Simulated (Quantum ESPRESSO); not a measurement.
pw.x input (Quantum ESPRESSO 7.5; PBE, PseudoDojo standard norm-conserving files, scalar-relativistic):

```
&CONTROL
  calculation = 'scf'
  pseudo_dir = './pseudo'
  outdir = './out'
  tprnfor = .true.
  tstress = .true.
/
&SYSTEM
  ibrav = 0
  nat = 6
  ntyp = 3
  ecutwfc = 86.0
  ecutrho = 344.0
  occupations = 'smearing'
  smearing = 'fd'
  degauss = 0.002
  nbnd = 54
/
&ELECTRONS
  conv_thr = 6e-10
/
ATOMIC_SPECIES
Ge 72.6300 Ge.upf
Se 78.9710 Se.upf
Te 127.6000 Te.upf
CELL_PARAMETERS angstrom
  4.098382863898   0.000000000000   0.000000000000
 -2.049191431949   3.549303674570   0.000000000000
  0.000000000000   0.000000000000  10.056691688000
ATOMIC_POSITIONS crystal
Ge   0.000000000000   0.000000000000   0.500000000000
Ge   0.333333333333   0.666666666667   0.151829347100
Ge   0.666666666667   0.333333333333   0.848170652900
Se   0.000000000000   0.000000000000   0.000000000000
Te   0.333333333333   0.666666666667   0.674188049700
Te   0.666666666667   0.333333333333   0.325811950300
K_POINTS automatic
9 9 4 0 0 0
```

End of the output:

```

[...]
     the Fermi energy is    10.9144 ev
!    total energy              =   -1197.58850420 Ry
     estimated scf accuracy    <          1.3E-11 Ry
     smearing contrib. (-TS)   =      -0.00000477 Ry
     internal energy E=F+TS    =   -1197.58849943 Ry
     The total energy is F=E-TS. E is the sum of the following terms:
     one-electron contribution =    -537.67806370 Ry
     hartree contribution      =     316.05504842 Ry
     xc contribution           =    -277.52706812 Ry
     ewald contribution        =    -698.43841603 Ry
     convergence has been achieved in  11 iterations
     Forces acting on atoms (cartesian axes, Ry/au):
     atom    1 type  1   force =     0.00000000    0.00000000    0.00000000
     atom    2 type  1   force =    -0.00000000    0.00000000    0.00073793
     atom    3 type  1   force =     0.00000000    0.00000000   -0.00073793
     atom    4 type  2   force =     0.00000000   -0.00000000    0.00000000
     atom    5 type  3   force =    -0.00000000   -0.00000000   -0.00031828
     atom    6 type  3   force =    -0.00000000   -0.00000000    0.00031828
     Total force =     0.001137     Total SCF correction =     0.000024
     Computing stress (Cartesian axis) and pressure
          total   stress  (Ry/bohr**3)                   (kbar)     P=       27.98
   0.00019660   0.00000000   0.00000000           28.92        0.00        0.00
   0.00000000   0.00019660  -0.00000000            0.00       28.92       -0.00
   0.00000000   0.00000000   0.00017751            0.00        0.00       26.11
```
In a gapped system the printed Fermi energy is only some level inside the gap.

Spin-orbit coupling is not included.

Geometry relaxed with PBEsol.
